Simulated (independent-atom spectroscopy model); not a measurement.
# La₂NCl₃: neutron scattering length density

Material: La₂NCl₃, density 4.472 g/cm³ (from a DFT-relaxed cell). Computed from tabulated neutron scattering lengths and cross sections; absorption goes as the wavelength, and magnetic scattering is left out.

Wavelength 1 Å.

* Scattering length density: 3.69 × 10⁻⁶ Å⁻²
* Critical q: 0.0136 Å⁻¹
* Absorption coefficient: 0.453 cm⁻¹
* Incoherent coefficient: 0.126 cm⁻¹
* N × coherent cross section (no crystal structure): 0.424 cm⁻¹
* 1/e length, absorption and incoherent: 17.3 mm
* X-ray scattering length density at Cu Kα (rₑNΣf₁, Henke): 32.5 × 10⁻⁶ Å⁻²
